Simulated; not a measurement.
Input:

Input:
```yaml
crystal:
  lattice:
    - [2.5123124942, 0.0, 0.0]
    - [-1.2561562471, 2.1757264422, 0.0]
    - [0.0, 0.0, 12.3917351903]
  atoms:
    - { symbol: C, position: [0.6666666667, 0.3333333333, 0.354942388] }
    - { symbol: C, position: [0.3333333333, 0.6666666667, 0.645057612] }
    - { symbol: C, position: [0.3333333333, 0.6666666667, 0.854942388] }
    - { symbol: C, position: [0.6666666667, 0.3333333333, 0.145057612] }
    - { symbol: C, position: [0.6666666667, 0.3333333333, 0.0207631137] }
    - { symbol: C, position: [0.3333333333, 0.6666666667, 0.9792368863] }
    - { symbol: C, position: [0.3333333333, 0.6666666667, 0.5207631137] }
    - { symbol: C, position: [0.6666666667, 0.3333333333, 0.4792368863] }
    - { symbol: C, position: [0.0, 0.0, 0.6868326697] }
    - { symbol: C, position: [0.0, 0.0, 0.3131673303] }
    - { symbol: C, position: [0.0, 0.0, 0.1868326697] }
    - { symbol: C, position: [0.0, 0.0, 0.8131673303] }
kpoints:
  mp_grid: { grid: [13, 13, 3] }
  band_path:
    path:
      - [[0.0, 0.0, 0.0], [0.5, 0.0, 0.0], [0.3333333333, 0.3333333333, 0.0], [0.0, 0.0, 0.0], [0.0, 0.0, 0.5], [0.5, 0.0, 0.5], [0.3333333333, 0.3333333333, 0.5], [0.0, 0.0, 0.5]]  # Γ-M-K-Γ-A-L-H-A
      - [[0.5, 0.0, 0.5], [0.5, 0.0, 0.0]]  # L-M
      - [[0.3333333333, 0.3333333333, 0.5], [0.3333333333, 0.3333333333, 0.0]]  # H-K
      - [VBM, CBM]
    npoints: 12
hamiltonian:
  xc: r2scan
  pseudopotentials: { kind: paw }
scf:
  n_extra_bands: 24
  convergence: { dr2_threshold: 0.0000000001 }
  occupations: { method: fixed }
checkpoint: { write: static.run }
output:
  forces: true
  stress: true
  eigenvalues: true
  cutoff_correction: 700 eV
  dos:
    e_range: [-15.0, 12.0]
    de: 0.05
    nscf_kmesh: { grid: [19, 19, 4] }
    projected: { site_lists: { cell: [C] } }
```

Output (shortened):

```
Pseudopotential: C, paw, valence charge 4
Functional definition: r2SCAN
Crystal: 12 atoms, lattice volume = 67.735 Å³
Basis set: ecut = 500 eV, 1719 PW (Γ), exchange–correlation on 80×80×384 points (64 copies of the dense FFT grid, shifted against one another)
Bands: 48, of which v1, the nominal top of the filled ones, is band 24 counted from 1 (23 counted from 0)
Symmetry: 24 space group operations
Space group: P63/mmc (ITA 194), of the structure as read, at distance tolerance 4.1e-5 Å
k-points: 42 of 507
SCF iter   1: F=—  HF=-3018.249711 eV  |F-HF|=—  |Δ(HF+E_count)|=         —  Δρ=9.37e-3  dr2=1.93e-2  dr2_τ=2.31e0  ethr=1.77e-3  ⟨swp⟩=4.6  Hψ=7387  notcnv=0  defer=903
preconditioner: auto → none
SCF iter   2: F=—  HF=-3018.587635 eV  |F-HF|=—  |Δ(HF+E_count)|=   3.38e-1  Δρ=5.79e-3  dr2=7.25e-3  dr2_τ=4.13e-4  ethr=4.01e-5  ⟨swp⟩=2.8  Hψ=3504  notcnv=0  defer=919
SCF iter   3: F=—  HF=-3018.590252 eV  |F-HF|=—  |Δ(HF+E_count)|=   2.62e-3  Δρ=2.08e-3  dr2=9.88e-3  dr2_τ=3.63e-4  ethr=1.51e-5  ⟨swp⟩=3.0  Hψ=2377  notcnv=0  defer=924
SCF iter   4: F=—  HF=-3018.587655 eV  |F-HF|=—  |Δ(HF+E_count)|=   2.60e-3  Δρ=6.10e-4  dr2=1.09e-4  dr2_τ=1.57e-5  ethr=1.51e-5  ⟨swp⟩=2.4  Hψ=2016  notcnv=0  defer=923
SCF iter   5: F=—  HF=-3018.587654 eV  |F-HF|=—  |Δ(HF+E_count)|=   1.19e-6  Δρ=9.67e-5  dr2=2.64e-6  dr2_τ=3.33e-7  ethr=2.27e-7  ⟨swp⟩=2.1  Hψ=2086  notcnv=0  defer=831
SCF iter   6: F=—  HF=-3018.587655 eV  |F-HF|=—  |Δ(HF+E_count)|=   1.25e-6  Δρ=3.23e-5  dr2=2.72e-7  dr2_τ=4.38e-8  ethr=5.49e-9  ⟨swp⟩=2.4  Hψ=2885  notcnv=0  defer=746
SCF iter   7: F=—  HF=-3018.587655 eV  |F-HF|=—  |Δ(HF+E_count)|=   4.19e-8  Δρ=5.27e-6  dr2=4.96e-9  dr2_τ=1.18e-9  ethr=5.66e-10  ⟨swp⟩=2.2  Hψ=2109  notcnv=0  defer=746
SCF iter   8: F=—  HF=-3018.587655 eV  |F-HF|=—  |Δ(HF+E_count)|=   7.13e-9  Δρ=2.59e-6  dr2=1.30e-9  dr2_τ=1.19e-10  ethr=1.03e-11  ⟨swp⟩=2.0  Hψ=2279  notcnv=0  defer=746
SCF iter   9: F=-3018.587655 eV  HF=-3018.587655 eV  |F-HF|=9.09e-13  |Δ(HF+E_count)|=  4.03e-10  Δρ=1.94e-7  dr2=1.06e-11  dr2_τ=7.28e-13  ethr=1.00e-12  ⟨swp⟩=10.3  Hψ=12513  notcnv=0
SCF 1 converged in 9 iterations: F = -3018.587655 eV  dr2 = 1.06e-11
NSCF: frozen V_eff on 28 k-points
NSCF: frozen V_eff on 28 k-points
NSCF: frozen V_eff on 28 k-points
NSCF: frozen V_eff on 12 k-points
NSCF: frozen V_eff on 12 k-points
NSCF: frozen V_eff on 6 k-points
NSCF: frozen V_eff on 12 k-points
NSCF: frozen V_eff on 12 k-points
NSCF: frozen V_eff on 6 k-points
NSCF: frozen V_eff on 9 k-points
NSCF: frozen V_eff on 9 k-points
NSCF: frozen V_eff on 3 k-points
NSCF: frozen V_eff on 124 k-points
NSCF: frozen V_eff on 120 k-points
SCF converged after 9 iterations
Free energy (F): -3018.587655 eV
Harris-Foulkes:  -3018.587655 eV  (|F-HF|=9.09e-13)
Internal energy: -3018.587655 eV  (E = F + TS)
E sigma→0 (E₀):  -3018.587655 eV
Estimated correction to a cutoff of 700 eV: -0.023232 eV
Fermi energy:    13.469386 eV
--- Per-component energies (eV) ---
  E_band       = 184.240908
  E_kinetic    = 1106.813610
  E_local      = -726.804112  (includes V_loc(G=0)·N_el)
  E_nonlocal   = 315.556817
  E_hartree    = 160.645564
  E_xc         = -575.735701
  E_vxc        = -795.611041  (∫ρ·V_xc dr)
  E_paw        = -1208.761226  (= ΣΔE_a)
  E_vpaw       = -78.987702  (= ΣTr[D̂ρ^β])
  E_aug_tail   = 0.000051  (compensation charges beyond the density's cutoff)
  E_vtau       = 41.982138  (kinetic-family band-sum trace: ∫τ·v_τ [+ j·A + Jᵃ·Aᵃ] dr)
  E_ewald      = -2090.005373
  E_core_change = -0.297285  (= ΣΔE_core)
  E_smearing   =  0.000000  (= −TS)
  E_closure    = 0.000000  (closes the sum)
  Σ components = -3018.587655   (vs F -3018.587655, Δ=0.00e0)
  [band-id]    e_kinetic+e_local+e_nonlocal+2·e_hartree+e_vxc+e_vpaw+e_augmentation_tail+e_vtau = 184.240889   (vs E_band 184.240908, Δ=-1.89e-5)
--- Forces (eV/Å), atoms counted from 1 ---
  atom   1  C      0.00000000     0.00000000    -0.00142817
  atom   2  C      0.00000000     0.00000000     0.00142817
  atom   3  C      0.00000000     0.00000000    -0.00142817
  atom   4  C      0.00000000     0.00000000     0.00142817
  atom   5  C      0.00000000     0.00000000    -0.00112250
  atom   6  C      0.00000000     0.00000000     0.00112250
  atom   7  C      0.00000000     0.00000000    -0.00112250
  atom   8  C      0.00000000     0.00000000     0.00112250
  atom   9  C      0.00000000     0.00000000    -0.00048693
  atom  10  C      0.00000000     0.00000000     0.00048693
  atom  11  C      0.00000000     0.00000000    -0.00048693
  atom  12  C      0.00000000     0.00000000     0.00048693
  max |Σ_I F_I| component: 7.40e-17 eV/Å
--- Stress (GPa, compression-positive) ---
        0.017457       0.000000       0.000000
        0.000000       0.017457       0.000000
        0.000000       0.000000      -0.008888
  P = ⅓ Tr σ = 0.0087 GPa (0.087 kbar)
--- Band table (eV; the first three rows and the last of 42) ---
  k-point 0: bands = ["-9.3741", "-8.6200", "-8.5344", "-6.2811", "-6.2130", "-3.4777", "-0.7105", "3.3394", "3.4270", "9.2914", "9.3225", "10.3911", "10.3911", "10.9129", "10.9129", "10.9634", "10.9634", "12.3191", "12.3191", "12.4261", "12.4261", "13.3133", …
  k-point 1: bands = ["-9.2855", "-9.0204", "-7.9618", "-7.1825", "-5.1854", "-4.0987", "0.0601", "1.5921", "5.3112", "7.3102", "10.4530", "10.4530", "10.6369", "10.6369", "11.1798", "11.3438", "11.3438", "11.8316", "11.8316", "12.6815", "12.9010", "12.9010", …
  k-point 2: bands = ["-9.2210", "-8.4678", "-8.3826", "-6.1329", "-6.0655", "-3.3400", "-0.5716", "3.4488", "3.5364", "9.2887", "9.3215", "9.5975", "10.0411", "10.1629", "10.1975", "10.6129", "10.6291", "11.6175", "11.7404", "12.0824", "12.1534", "12.8050", …
  k-point 41: bands = ["-2.5335", "-2.3410", "-1.6597", "-1.3206", "-1.0423", "-1.0420", "0.8003", "0.8978", "1.2656", "1.3275", "2.0191", "2.2238", "3.2906", "3.6350", "4.2116", "4.5032", "5.2124", "5.2436", "6.6762", "7.1978", "7.8552", "8.2277", "8.3341", …
```

Cost: around 100 core-seconds (rough) on shared cores.

Space group P6_3/mmc. The first step of the workflow began from a Materials Project structure, measured or hypothetical. Its sites differ from those of the usual phase in this space group: another stacking or structure type. The r²SCAN relaxation kept the symmetry of its start; phonons on a q-mesh show no instability.

Potentials: the later of the program's two PAW sets.

The program is a plane-wave DFT code.
